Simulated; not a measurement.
**La3BeInS7: Electrostatic potentials at the S nuclei**

Cell: a computed structure from the Materials Project (it need not be an observed phase), atoms as given.

Space group P6_3 (No. 173); a = 10.2453, c = 6.1531 Å, γ = 120.00°.

```csv
site,Wyckoff,site symmetry,x,y,z
La,6c,1,0.1365,0.3934,0.2489
Be,2b,3..,0.3333,0.6667,0.6614
In,2a,3..,0.0000,0.0000,0.0148
S11,6c,1,0.0816,0.2382,0.7701
S17,6c,1,0.4052,0.5200,0.5296
S23,2b,3..,0.3333,0.6667,0.0101
```

One atom of each set is listed.

Level of theory: DFT, PBE, plane waves and PAW, scalar-relativistic, 420 eV cutoff, Γ-centred 3×3×5 k-points, Fermi–Dirac smearing 0.02 eV.

The potential at a nucleus is that of all electrons and the other nuclei. A higher potential binds the core electrons more strongly, so differences between sites of one element are the initial-state part of core-level shifts.

Problem. Rank the S sites by the potential at the nucleus, lowest first, and give each against the lowest.
A. S17: 1 Be at 2.14 Å; also 3 La at 2.78–2.96 Å
B. S23: 1 Be at 2.15 Å; also 3 La at 2.90 Å
C. S11: 2 In at 2.62–2.66 Å, angle 71°; also 3 La at 3.08–3.26 Å

Solution. A (0.00 V), B (0.20 V), C (0.97 V).

The run behind this (24 atoms in its input) needed 1.7 min on one thread of Intel Xeon Platinum 8259CL (Skylake/Cascade Lake). Launch command: `dft run input.yaml --threads 1 --pin off --max-ram 2560MiB --backend cpu --events-out ev --progress --plain --runs-dir out`. The host was shared, so the time is rough. The program was a development build.
